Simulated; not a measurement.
A starting guess for Ca6Sb2PN:

```xyz
10
Lattice="0.0000 5.2575 5.2575 5.2575 0.0000 5.2575 5.2575 5.2575 0.0000" Properties=species:S:1:pos:R:3 pbc="T T T"
Ca     7.6840     5.2575     5.2575
Ca     2.8310     5.2575     5.2575
Ca     5.2575     7.6840     5.2575
Ca     5.2575     2.8310     5.2575
Ca     5.2575     5.2575     7.6840
Ca     5.2575     5.2575     2.8310
Sb     2.6288     2.6288     2.6288
Sb     7.8863     7.8863     7.8863
P      0.0000     0.0000     0.0000
N      5.2575     5.2575     5.2575
```

### Question
What pressure and largest force component does r²SCAN (plane waves, PAW) find here?

### Answer
-3.8 GPa and 0.69 eV/Å.

### Question
Cell and atoms are relaxed under the start's symmetry. What changes?

### Answer
The volume shrinks by 8.9 % and the energy changes by -45 meV/atom; space group Fm-3m. Structure at the end of this first relaxation, on a coarse k-mesh:
```xyz
10
Lattice="0.0000 5.0962 5.0962 5.0962 0.0000 5.0962 5.0962 5.0962 0.0000" Properties=species:S:1:pos:R:3 pbc="T T T"
Ca     7.4977     5.0962     5.0962
Ca     2.6948     5.0962     5.0962
Ca     5.0962     7.4977     5.0962
Ca     5.0962     2.6948     5.0962
Ca     5.0962     5.0962     7.4977
Ca     5.0962     5.0962     2.6948
Sb     2.5481     2.5481     2.5481
Sb     7.6443     7.6443     7.6443
P      0.0000     0.0000     0.0000
N      5.0962     5.0962     5.0962
```

The start of the workflow was typed in or built on a structure type; neither database checked (COD, Materials Project) lists it. Its standing as an ambient phase is unchecked. The cell was relaxed with r²SCAN under the symmetry of its start; its stability against distortions is not shown here. Scalar-relativistic: spin–orbit coupling is off unless named, which matters more the heavier the elements.

Potentials: the later of the program's two PAW sets.
